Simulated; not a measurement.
Input:

Input:
```yaml
crystal:
  lattice:
    - [3.1522227403, 0.0, 0.0]
    - [-1.5761113701, 2.7299049715, 0.0]
    - [0.0, 0.0, 5.0418496968]
  atoms:
    - { symbol: Mg, position: [0.3333333333, 0.6666666667, 0.25] }
    - { symbol: Mg, position: [0.6666666667, 0.3333333333, 0.75] }
kpoints:
  mp_grid: { grid: [15, 15, 8] }
basis: { xc_grid: 2 }
hamiltonian:
  xc: pbe
  dispersion: d3bj
  pseudopotentials: { paw: { folder: ./paw }, kind: paw }
scf:
  occupations: { method: gaussian, width: 0.1 }
relax:
  f_tol: 0.01
  max_steps: 60
  cell: { stress_tol: 0.008 }
output: { eigenvalues: true }
```

Output (shortened):

```
Pseudopotential: Mg, paw, valence charge 10
Functional definition: PBE
Crystal: 2 atoms, lattice volume = 43.386 Å³
Basis set: ecut = 420 eV, 845 PW (Γ), exchange–correlation on 48×48×72 points (8 copies of the dense FFT grid, shifted against one another)
Bands: 14, of which v1, the nominal top of the filled ones, is band 10 counted from 1 (9 counted from 0)
Symmetry: 24 space group operations
Space group: P63/mmc (ITA 194), of the structure as read, at distance tolerance 3.5e-5 Å
k-points: 135 of 1800
SCF iter   1: F=—  HF=-3848.204081 eV  |F-HF|=—  |Δ(HF+E_count)|=         —  Δρ=1.37e-2  dr2=1.06e-1  ethr=3.10e-3  ⟨swp⟩=5.1  Hψ=9804  notcnv=0
preconditioner: auto → none
SCF iter   2: F=—  HF=-3848.202270 eV  |F-HF|=—  |Δ(HF+E_count)|=   1.81e-3  Δρ=9.85e-3  dr2=5.55e-2  ethr=5.28e-4  ⟨swp⟩=1.2  Hψ=3035  notcnv=0
SCF iter   3: F=—  HF=-3848.190381 eV  |F-HF|=—  |Δ(HF+E_count)|=   1.19e-2  Δρ=1.53e-3  dr2=8.50e-4  ethr=2.78e-4  ⟨swp⟩=2.0  Hψ=2398  notcnv=0
SCF iter   4: F=—  HF=-3848.190464 eV  |F-HF|=—  |Δ(HF+E_count)|=   8.34e-5  Δρ=1.29e-4  dr2=5.42e-6  ethr=4.25e-6  ⟨swp⟩=2.0  Hψ=2284  notcnv=0
SCF iter   5: F=—  HF=-3848.190445 eV  |F-HF|=—  |Δ(HF+E_count)|=   1.88e-5  Δρ=1.23e-5  dr2=1.15e-8  ethr=5.00e-10  ⟨swp⟩=5.2  Hψ=10433  notcnv=0
SCF iter   6: F=-3848.190445 eV  HF=-3848.190445 eV  |F-HF|=1.25e-9  |Δ(HF+E_count)|=   3.00e-8  Δρ=1.92e-6  dr2=5.56e-10  ethr=5.77e-11  ⟨swp⟩=2.0  Hψ=5910  notcnv=0
SCF 1 converged in 6 iterations: F = -3848.190445 eV  dr2 = 5.56e-10
relax step   1: F+E_penalty+E_count = -3848.19044526 eV  Δ(F+E_penalty+E_count) = +0.000e0 eV  max|allowed force component| = 8.558e-17 eV/Å  Δτ_max = 0.0000 Å  P = +0.011 GPa  Ω = 43.386 Å³  (6 SCF iters, dr2 threshold 1.00e-7 eV, accepted)
Crystal: 2 atoms, lattice volume = 43.396 Å³
iter 1 solved again at ethr=7.30e-10 eV; its pass at ethr=3.10e-3 eV (dr2=1.46e-7 eV) is discarded
SCF iter   1: F=—  HF=-3848.190471 eV  |F-HF|=—  |Δ(HF+E_count)|=         —  Δρ=1.68e-5  dr2=1.57e-7  ethr=7.30e-10  ⟨swp⟩=3.3  Hψ=14450  notcnv=0
preconditioner: auto → none
SCF iter   2: F=—  HF=-3848.190455 eV  |F-HF|=—  |Δ(HF+E_count)|=   1.54e-5  Δρ=7.26e-6  dr2=2.80e-8  ethr=7.30e-10  ⟨swp⟩=2.0  Hψ=2157  notcnv=0
SCF iter   3: F=-3848.190455 eV  HF=-3848.190455 eV  |F-HF|=4.00e-11  |Δ(HF+E_count)|=   8.11e-9  Δρ=5.40e-7  dr2=5.25e-11  ethr=5.75e-11  ⟨swp⟩=4.1  Hψ=5749  notcnv=0
SCF 2 converged in 3 iterations: F = -3848.190455 eV  dr2 = 5.25e-11
relax step   2: F+E_penalty+E_count = -3848.19045529 eV  Δ(F+E_penalty+E_count) = -1.004e-5 eV  max|allowed force component| = 6.245e-17 eV/Å  Δτ_max = 0.0000 Å  P = +0.002 GPa  Ω = 43.396 Å³  energy of the carried Pulay correction = -3.558e-7 eV  (3 SCF …
Crystal: 2 atoms, lattice volume = 43.395 Å³
iter 1 solved again at ethr=3.91e-10 eV; its pass at ethr=3.10e-3 eV (dr2=7.83e-8 eV) is discarded
SCF iter   1: F=—  HF=-3848.190472 eV  |F-HF|=—  |Δ(HF+E_count)|=         —  Δρ=1.24e-5  dr2=8.33e-8  ethr=3.91e-10  ⟨swp⟩=3.4  Hψ=14521  notcnv=0
preconditioner: auto → none
SCF iter   2: F=—  HF=-3848.190458 eV  |F-HF|=—  |Δ(HF+E_count)|=   1.49e-5  Δρ=5.20e-6  dr2=1.41e-8  ethr=3.91e-10  ⟨swp⟩=2.4  Hψ=2875  notcnv=0
SCF iter   3: F=-3848.190458 eV  HF=-3848.190458 eV  |F-HF|=2.27e-11  |Δ(HF+E_count)|=   3.42e-9  Δρ=5.05e-7  dr2=5.17e-11  ethr=8.38e-12  ⟨swp⟩=3.6  Hψ=7176  notcnv=0
SCF 3 converged in 3 iterations: F = -3848.190458 eV  dr2 = 5.17e-11
relax step   3: F+E_penalty+E_count = -3848.19045750 eV  Δ(F+E_penalty+E_count) = -2.210e-6 eV  max|allowed force component| = 4.395e-17 eV/Å  Δτ_max = 0.0000 Å  P = +0.003 GPa  Ω = 43.395 Å³  energy of the carried Pulay correction = -2.661e-7 eV  (3 SCF …
Crystal: 2 atoms, lattice volume = 43.395 Å³
iter 1 solved again at ethr=3.41e-8 eV; its pass at ethr=3.10e-3 eV (dr2=6.82e-6 eV) is discarded
SCF iter   1: F=—  HF=-3848.190473 eV  |F-HF|=—  |Δ(HF+E_count)|=         —  Δρ=1.71e-6  dr2=4.16e-10  ethr=3.41e-8  ⟨swp⟩=4.0  Hψ=15733  notcnv=0
preconditioner: auto → none
SCF iter   2: F=—  HF=-3848.190458 eV  |F-HF|=—  |Δ(HF+E_count)|=   1.48e-5  Δρ=3.65e-7  dr2=2.25e-11  ethr=2.08e-12  ⟨swp⟩=3.3  Hψ=4340  notcnv=0
SCF iter   3: F=—  HF=-3848.190458 eV  |F-HF|=—  |Δ(HF+E_count)|=  3.50e-11  Δρ=2.04e-7  dr2=6.67e-12  ethr=1.13e-13 (applied; sched 1.00e-12)  ⟨swp⟩=2.2  Hψ=3258  notcnv=0
SCF iter   4: F=-3848.190458 eV  HF=-3848.190458 eV  |F-HF|=0.00e0  |Δ(HF+E_count)|=  2.09e-11  Δρ=1.44e-8  dr2=2.30e-14  ethr=1.00e-12  ⟨swp⟩=3.0  Hψ=7408  notcnv=0
SCF 4 converged in 4 iterations: F = -3848.190458 eV  dr2 = 2.30e-14
relax step   4: F+E_penalty+E_count = -3848.19045792 eV  Δ(F+E_penalty+E_count) = -4.179e-7 eV  max|allowed force component| = 5.320e-17 eV/Å  Δτ_max = 0.0000 Å  P = +0.002 GPa  Ω = 43.395 Å³  stress off target by 3.03e-3 GPa  SCF on the basis re-selected at …
basis re-selected at this cell: Δ(F+E_penalty+E_count) = -4.179e-7 eV, ΔP =  0.000 GPa vs the last step
the relaxation is at rest under the 24 symmetry operations that the run kept from its start: a minimum is not shown …
SCF converged after 4 iterations
Stability not checked: this state was not tested for a lower state beside it, because too few of the mixer's solves of this state at the end of the SCF gave a …
Free energy (F): -3848.190458 eV
Harris-Foulkes:  -3848.190458 eV  (|F-HF|=0.00e0)
Internal energy: -3848.185874 eV  (E = F + TS)
E sigma→0 (E₀):  -3848.188166 eV
Entropy (-TS):   -0.004584 eV (-2.292 meV/atom)
Fermi energy:    6.080385 eV
--- Per-component energies (eV) ---
  E_band       = -705.345421
  E_kinetic    = 139.045155
  E_local      = -3383.427568  (includes V_loc(G=0)·N_el)
  E_nonlocal   = 390.829901
  E_hartree    = 1151.554154
  E_xc         = -52.323671
  E_vxc        = -67.510252  (∫ρ·V_xc dr)
  E_paw        = -602.260421  (= ΣΔE_a)
  E_vpaw       = -87.390658  (= ΣTr[D̂ρ^β])
  E_aug_tail   = -0.000304  (compensation charges beyond the density's cutoff)
  E_ewald      = -1491.003109
  E_disp       = -0.600011  (pairwise vdW)
  E_smearing   = -0.004584  (= −TS)
  E_closure    = 0.000000  (closes the sum)
  Σ components = -3848.190458   (vs F -3848.190458, Δ=0.00e0)
  [band-id]    e_kinetic+e_local+e_nonlocal+2·e_hartree+e_vxc+e_vpaw+e_augmentation_tail = -705.345419   (vs E_band -705.345421, Δ=1.62e-6)
--- Forces (eV/Å), atoms counted from 1 ---
  atom   1  Mg     0.00000000     0.00000000     0.00000000
  atom   2  Mg     0.00000000     0.00000000     0.00000000
  max |Σ_I F_I| component: 2.31e-17 eV/Å
--- Stress (GPa, compression-positive) ---
        0.003027       0.000000       0.000000
        0.000000       0.003027       0.000000
        0.000000       0.000000       0.001357
  P = ⅓ Tr σ = 0.0025 GPa (0.025 kbar)
--- Band table (eV; the first three rows and the last of 135) ---
  k-point 0: bands = ["-69.8340", "-69.8298", "-36.6093", "-36.5735", "-36.5735", "-36.5672", "-36.5670", "-36.5670", "-1.0955", "4.3849", "4.9708", "17.1980", "17.1980", "17.4062"]
  k-point 1: bands = ["-69.8338", "-69.8299", "-36.6077", "-36.5732", "-36.5732", "-36.5688", "-36.5672", "-36.5672", "-1.0025", "3.3259", "6.1875", "17.2685", "17.2685", "17.4638"]
  k-point 2: bands = ["-69.8333", "-69.8304", "-36.6032", "-36.5734", "-36.5725", "-36.5725", "-36.5679", "-36.5679", "-0.7243", "2.1820", "7.8048", "15.6337", "17.4709", "17.4709"]
  k-point 134: bands = ["-69.8293", "-69.8293", "-36.5997", "-36.5997", "-36.5899", "-36.5899", "-36.5747", "-36.5747", "6.2367", "6.2367", "6.7148", "6.7148", "7.7353", "7.7353"]
--- Relaxed structure (3 steps of the walk, 3 accepted, 1 SCFs on fresh bases) ---
  F+E_penalty+E_count = -3848.19045792 eV   max|allowed force component| = 5.320e-17 eV/Å   (the final SCF, on the basis selected at the relaxed cell)
  cell:  # Å, volume = 43.3950 Å³
    - [3.150759831092555, -2.885405698037638e-11, 0.0]
    - [-1.5753799155212893, 2.728638054964147, 0.0]
    - [0.0, 0.0, 5.047528582477252]
  atoms:
    - { symbol: Mg, position: [0.33333333333333337, 0.6666666666666666, 0.25] }
    - { symbol: Mg, position: [0.6666666666666667, 0.3333333333333333, 0.75] }
```

Cost: around 15 core-seconds (rough) on shared cores.

Space group P6_3/mmc (hcp (Mg type)). The cell was relaxed with PBE+D3(BJ) under the symmetry of its start. The pairwise dispersion correction was not fitted to metals.

Potentials: the earlier of the program's two PAW sets.

The program is a plane-wave DFT code.
